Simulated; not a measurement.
Cr₂F₂N:
```xyz
10
Lattice="3.0199 0.0000 0.0000 0.0000 5.3063 0.0000 0.0000 0.0000 35.0000" Properties=species:S:1:pos:R:3 pbc="T T F"
F      1.5100     4.4518    15.2469
Cr     1.5100     0.9223    16.4106
N      0.0000     0.0000    17.5000
Cr     1.5100     4.3840    18.5894
F      1.5100     0.8545    19.7531
F      0.0000     1.7987    15.2469
Cr     0.0000     3.5755    16.4106
N      1.5100     2.6532    17.5000
Cr     0.0000     1.7309    18.5894
F      0.0000     3.5077    19.7531
```
The run is spin-polarised.
The layer is periodic in x and y and isolated along z.

Relaxed with PBE.

Task: All from plane-wave PAW PBE, unless another level is named. Give the magnetic order.

Result: antiferromagnetic.

Space group C2/m (M2XT2 MXene (fcc sites)-type). The layer was typed in or built on a layer type; whether it exists free-standing was not checked. The cell was relaxed with PBE under the symmetry of its start, as lowered by the spin order; its stability against distortions is not shown here. The final state is antiferromagnetic, chosen from 4 collinear starts compared on coarse meshes (ties went to the first, and starts can fall back to one state), not a proven ground state. The program gave a warning on the electronic state, which may not be the lowest. No Hubbard U is applied.

Potentials: the later of the program's two PAW sets.
